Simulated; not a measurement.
Values for one crystal, relaxed and computed with r²SCAN in a plane-wave PAW code; other levels are named.

Volume per atom: 11.24 Å³
Electronic character: metallic (no gap)
Formation energy from the elements (no fitted shifts): -0.20 eV/atom
Density of states at the Fermi level: 0.53 states/eV per atom (mean over ±0.08 eV)

Task: Which of these materials gives this?
A. CaCo2Si2, I4/mmm (Ca on 2a, Co on 4d, Si on 4e)
B. NbSi, rock salt
C. SiMo3, A15 (Cr3Si type)
D. Mn3Si, Fm-3m (Mn on 8c, Mn on 4b, Si on 4a)

Result: D, Mn3Si, Fm-3m (Mn on 8c, Mn on 4b, Si on 4a)

The workflow started from a Materials Project entry (that database holds measured and hypothetical structures alike); the Crystallography Open Database files this formula in space group No. 225, but the cells were not matched. Whether it is the stable phase at ambient conditions was not checked. The r²SCAN relaxation kept the symmetry of its start, as lowered by the spin order; whether a distortion lowers the energy is not shown. Spin order of the final state: ferrimagnetic, chosen from 3 collinear starts compared on coarse meshes (ties went to the first, and starts can fall back to one state), not a proven ground state. Other orbital occupations within this spin state were not tried. The references are the lowest solids computed at this level, not always the standard phases. The manganese reference at this level is an antiferromagnetic Cmcm phase, not α-Mn (plain r²SCAN puts it about 0.13 eV/atom below the α-Mn state found).

Potentials: the later of the program's two PAW sets.
